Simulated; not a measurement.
Ti3F2N2 as a free-standing sheet: computed properties

Ti₃F₂N₂:
```yaml
crystal:
  lattice:
    - [3.02535, 0.00000, 0.00000]
    - [-1.51268, 2.62003, 0.00000]
    - [0.00000, 0.00000, 41.00000]
  atoms:
    - { symbol: F, position: [0.00000, 0.00000, 0.41234] }
    - { symbol: Ti, position: [0.33333, 0.66667, 0.44324] }
    - { symbol: N, position: [0.66667, 0.33333, 0.46942] }
    - { symbol: Ti, position: [0.00000, 0.00000, 0.50000] }
    - { symbol: N, position: [0.33333, 0.66667, 0.53058] }
    - { symbol: Ti, position: [0.66667, 0.33333, 0.55676] }
    - { symbol: F, position: [0.00000, 0.00000, 0.58766] }
```
The layer is periodic in x and y and isolated along z.

Method: plane-wave PAW PBE. Lattice and atoms are relaxed at this level; other levels are named.

Structure:

```json
{
  "In-plane lattice": "a = 3.025 Å",
  "distance_between_the_outermost_nuclei": "7.19 Å"
}
```

Electronic structure:

```json
{
 "electronic_character": "metallic",
 "work_function": "4.38 eV"
}
```

Phonons:

```json
{
  "highest_zone_centre_frequency": "16.28 THz",
  "Dynamical stability at Γ": "no clearly imaginary mode"
}
```

Space group P-3m1 (M3X2T2 MXene-type). The layer was typed in or built on a layer type; whether it exists free-standing was not checked. The cell was relaxed with PBE under the symmetry of its start. No spin polarisation was allowed. Without spin polarisation and U, an open-shell compound can come out a false metal. As this level gives no gap, phonon frequencies hold no LO–TO term and depend on the k-mesh and smearing (Fermi–Dirac, 0.1 eV here).

Potentials: the later of the program's two PAW sets.
